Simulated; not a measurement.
A run. Input:

Input:
```yaml
crystal:
  lattice:
    - [3.6717263032, 0.0, 0.0]
    - [0.0, 3.6717263032, 0.0]
    - [0.0, 0.0, 5.8406918424]
  atoms:
    - { symbol: Li, position: [0.0, 0.5, 0.6532775033] }
    - { symbol: Li, position: [0.5, 0.0, 0.3467224967] }
    - { symbol: Fe, position: [0.0, 0.0, 0.0] }
    - { symbol: Fe, position: [0.5, 0.5, 0.0] }
    - { symbol: P, position: [0.5, 0.0, 0.7960901936] }
    - { symbol: P, position: [0.0, 0.5, 0.2039098064] }
kpoints:
  mp_grid: { grid: [11, 11, 7] }
  band_path:
    path:
      - [[0.0, 0.0, 0.0], [0.0, 0.5, 0.0], [0.5, 0.5, 0.0], [0.0, 0.0, 0.0], [0.0, 0.0, 0.5], [0.0, 0.5, 0.5], [0.5, 0.5, 0.5], [0.0, 0.0, 0.5]]  # Γ-X-M-Γ-Z-R-A-Z
      - [[0.0, 0.5, 0.0], [0.0, 0.5, 0.5]]  # X-R
      - [[0.5, 0.5, 0.0], [0.5, 0.5, 0.5]]  # M-A
    npoints: 12
hamiltonian:
  xc: r2scan
  pseudopotentials: { kind: paw }
scf:
  n_extra_bands: 12
  convergence: { dr2_threshold: 0.0000000001 }
  occupations: { method: gaussian, width: 0.05 }
checkpoint: { write: metal.run }
output:
  forces: true
  stress: true
  eigenvalues: true
  cutoff_correction: 700 eV
  dos:
    e_range: [-15.0, 12.0]
    de: 0.05
    nscf_kmesh: { grid: [17, 17, 11] }
    projected: { site_lists: { cell: [Fe, Li, P] } }
```

Output (shortened):

```
Pseudopotential: Li, paw, valence charge 3
Pseudopotential: Fe, paw, valence charge 16
Pseudopotential: P, paw, valence charge 5
Functional definition: r2SCAN
Crystal: 6 atoms, lattice volume = 78.742 Å³
Basis set: ecut = 500 eV, 2013 PW (Γ), exchange–correlation on 108×108×180 points (64 copies of the dense FFT grid, shifted against one another)
Bands: 36, of which v1, the nominal top of the filled ones, is band 24 counted from 1 (23 counted from 0)
Symmetry: 16 space group operations
Space group: P4/nmm (ITA 129), of the structure as read, at distance tolerance 4.3e-5 Å
k-points: 84 of 847
SCF iter   1: F=—  HF=-10903.430636 eV  |F-HF|=—  |Δ(HF+E_count)|=         —  Δρ=7.71e-3  dr2=4.63e-2  dr2_τ=1.72e-1  ethr=1.77e-3  ⟨swp⟩=7.0  Hψ=14869  notcnv=0  defer=89
preconditioner: auto → Kerker (q_TF=auto, 2.512 Å⁻¹)
SCF iter   2: F=—  HF=-10903.628920 eV  |F-HF|=—  |Δ(HF+E_count)|=   1.98e-1  Δρ=3.92e-3  dr2=5.52e-3  dr2_τ=3.54e-4  ethr=9.65e-5  ⟨swp⟩=2.6  Hψ=5350  notcnv=0  defer=635
SCF iter   3: F=—  HF=-10903.631067 eV  |F-HF|=—  |Δ(HF+E_count)|=   2.15e-3  Δρ=5.12e-3  dr2=2.13e-2  dr2_τ=1.68e-4  ethr=1.15e-5  ⟨swp⟩=2.0  Hψ=4611  notcnv=0  defer=635
SCF iter   4: F=—  HF=-10903.630005 eV  |F-HF|=—  |Δ(HF+E_count)|=   1.06e-3  Δρ=2.18e-3  dr2=3.01e-3  dr2_τ=3.78e-5  ethr=1.15e-5  ⟨swp⟩=2.1  Hψ=3841  notcnv=0  defer=635
SCF iter   5: F=—  HF=-10903.629972 eV  |F-HF|=—  |Δ(HF+E_count)|=   3.36e-5  Δρ=6.36e-4  dr2=3.68e-4  dr2_τ=1.11e-5  ethr=6.27e-6  ⟨swp⟩=2.0  Hψ=3131  notcnv=0  defer=635
SCF iter   6: F=—  HF=-10903.629969 eV  |F-HF|=—  |Δ(HF+E_count)|=   2.88e-6  Δρ=3.67e-4  dr2=1.21e-4  dr2_τ=9.42e-7  ethr=7.66e-7  ⟨swp⟩=2.0  Hψ=3434  notcnv=0  defer=635
SCF iter   7: F=—  HF=-10903.629965 eV  |F-HF|=—  |Δ(HF+E_count)|=   3.94e-6  Δρ=2.38e-4  dr2=4.54e-5  dr2_τ=4.58e-7  ethr=2.53e-7  ⟨swp⟩=1.2  Hψ=2419  notcnv=0  defer=635
SCF iter   8: F=—  HF=-10903.629979 eV  |F-HF|=—  |Δ(HF+E_count)|=   1.48e-5  Δρ=1.72e-5  dr2=1.66e-7  dr2_τ=1.18e-8  ethr=9.45e-8  ⟨swp⟩=2.0  Hψ=2848  notcnv=0  defer=635
SCF iter  12: F=-10903.629981 eV  HF=-10903.629981 eV  |F-HF|=5.09e-11  |Δ(HF+E_count)|=  3.82e-11  Δρ=3.56e-7  dr2=8.05e-11  dr2_τ=2.84e-12  ethr=1.00e-12  ⟨swp⟩=10.4  Hψ=18922  notcnv=0
SCF 1 converged in 12 iterations: F = -10903.629981 eV  dr2 = 8.05e-11
NSCF: frozen V_eff on 111 k-points
NSCF: frozen V_eff on 270 k-points
SCF converged after 12 iterations
Free energy (F): -10903.629981 eV
Harris-Foulkes:  -10903.629981 eV  (|F-HF|=5.09e-11)
Internal energy: -10903.626158 eV  (E = F + TS)
E sigma→0 (E₀):  -10903.628070 eV
Entropy (-TS):   -0.003823 eV (-0.637 meV/atom)
Estimated correction to a cutoff of 700 eV: -0.005371 eV
Fermi energy:    9.894354 eV
--- Per-component energies (eV) ---
  E_band       = -839.844701
  E_kinetic    = 909.334400
  E_local      = -8300.825848  (includes V_loc(G=0)·N_el)
  E_nonlocal   = 432.517691
  E_hartree    = 3638.979786
  E_xc         = -371.514028
  E_vxc        = -508.007090  (∫ρ·V_xc dr)
  E_paw        = -3948.234089  (= ΣΔE_a)
  E_vpaw       = -683.939223  (= ΣTr[D̂ρ^β])
  E_aug_tail   = 0.000316  (compensation charges beyond the density's cutoff)
  E_vtau       = 33.114833  (kinetic-family band-sum trace: ∫τ·v_τ [+ j·A + Jᵃ·Aᵃ] dr)
  E_ewald      = -3263.123751
  E_core_change = -0.760634  (= ΣΔE_core)
  E_smearing   = -0.003823  (= −TS)
  E_closure    =  0.000000  (closes the sum)
  Σ components = -10903.629981   (vs F -10903.629981, Δ=0.00e0)
  [band-id]    e_kinetic+e_local+e_nonlocal+2·e_hartree+e_vxc+e_vpaw+e_augmentation_tail+e_vtau = -839.845350   (vs E_band -839.844701, Δ=-6.49e-4)
--- Forces (eV/Å), atoms counted from 1 ---
  atom   1  Li     0.00000000     0.00000000     0.00194993
  atom   2  Li     0.00000000     0.00000000    -0.00194993
  atom   3  Fe     0.00000000     0.00000000     0.00000000
  atom   4  Fe     0.00000000     0.00000000     0.00000000
  atom   5  P      0.00000000     0.00000000     0.00176059
  atom   6  P      0.00000000     0.00000000    -0.00176059
  max |Σ_I F_I| component: 0.00e0 eV/Å
--- Stress (GPa, compression-positive) ---
        0.004880       0.000000       0.000000
        0.000000       0.004880       0.000000
        0.000000       0.000000       0.011830
  P = ⅓ Tr σ = 0.0072 GPa (0.072 kbar)
--- Band table (eV; the first three rows and the last of 84) ---
  k-point 0: bands = ["-79.8752", "-79.8370", "-44.7686", "-44.7686", "-44.5972", "-44.5972", "-44.5031", "-44.4604", "-37.7074", "-37.6984", "-3.2797", "-1.1862", "3.9909", "4.9165", "5.8117", "5.8117", "6.8272", "6.8272", "7.0085", "9.0881", "9.1969", …
  k-point 1: bands = ["-79.8752", "-79.8370", "-44.7686", "-44.7686", "-44.5972", "-44.5972", "-44.5031", "-44.4604", "-37.7073", "-37.6984", "-3.2576", "-1.2440", "4.0637", "4.9470", "5.7904", "5.7904", "6.8591", "6.8591", "7.0087", "9.1009", "9.2432", …
  k-point 2: bands = ["-79.8752", "-79.8370", "-44.7686", "-44.7686", "-44.5972", "-44.5972", "-44.5031", "-44.4604", "-37.7072", "-37.6985", "-3.2044", "-1.3741", "4.2090", "5.0394", "5.7462", "5.7462", "6.9270", "6.9270", "7.0092", "9.1302", "9.4025", …
  k-point 83: bands = ["-79.8565", "-79.8557", "-44.7932", "-44.7898", "-44.5833", "-44.5798", "-44.4815", "-44.4806", "-37.7015", "-37.7013", "-0.9472", "-0.8953", "3.8142", "3.8247", "5.8005", "5.8511", "6.9572", "6.9851", "7.7503", "7.8817", "8.1033", …
```

Cost: very roughly 50 core-seconds on shared cores.

The workflow started from a Materials Project entry (that database holds measured and hypothetical structures alike); the Crystallography Open Database files this formula in space group No. 129, but the cells were not matched. Its standing as an ambient phase is unchecked. The cell was relaxed with r²SCAN under the symmetry of its start; its stability against distortions is not shown here. The run is not spin-polarised.

Potentials: the later of the program's two PAW sets.

The program is a plane-wave DFT code.
